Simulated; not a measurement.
Data:

VO2:
```yaml
crystal:
  lattice:
    - [4.53997, 0.00000, 0.00000]
    - [0.00000, 4.53997, 0.00000]
    - [0.00000, 0.00000, 2.82981]
  atoms:
    - { symbol: V, position: [0.00000, 0.00000, 0.00000], spin: 1.2 }
    - { symbol: V, position: [0.50000, 0.50000, 0.50000], spin: 1.2 }
    - { symbol: O, position: [0.30020, 0.30020, 0.00000], spin: -0.1 }
    - { symbol: O, position: [0.80020, 0.19980, 0.50000], spin: -0.1 }
    - { symbol: O, position: [0.19980, 0.80020, 0.50000], spin: -0.1 }
    - { symbol: O, position: [0.69980, 0.69980, 0.00000], spin: -0.1 }
```

This is the r²SCAN-relaxed structure.

Q: All from r²SCAN (plane waves, PAW), unless another level is named. Estimate the electronic character.

A: metallic (no gap).

Q: Give the density of states at the Fermi level.

A: 0.43 states/eV per atom (mean over ±0.08 eV).

Q: What about the formation energy from the elements (no fitted shifts)?

A: -2.60 eV/atom.

Space group P4_2/mnm (rutile). This is a known high-temperature phase of the composition, computed here at zero pressure and temperature. The cell was relaxed with r²SCAN under the symmetry of its start; its stability against distortions is not shown here. Magnetic state: ferromagnetic, chosen from 5 collinear starts compared on coarse meshes (ties went to the first, and starts can fall back to one state), not a proven ground state. Other orbital occupations within this spin state were not tried. No Hubbard U is applied. The compound may be a true metal, but semilocal functionals without U, or a wrong spin order, can also close a gap. The references are the lowest solids computed at this level, not always the standard phases (solids in place of the gases).

Potentials: the later of the program's two PAW sets.
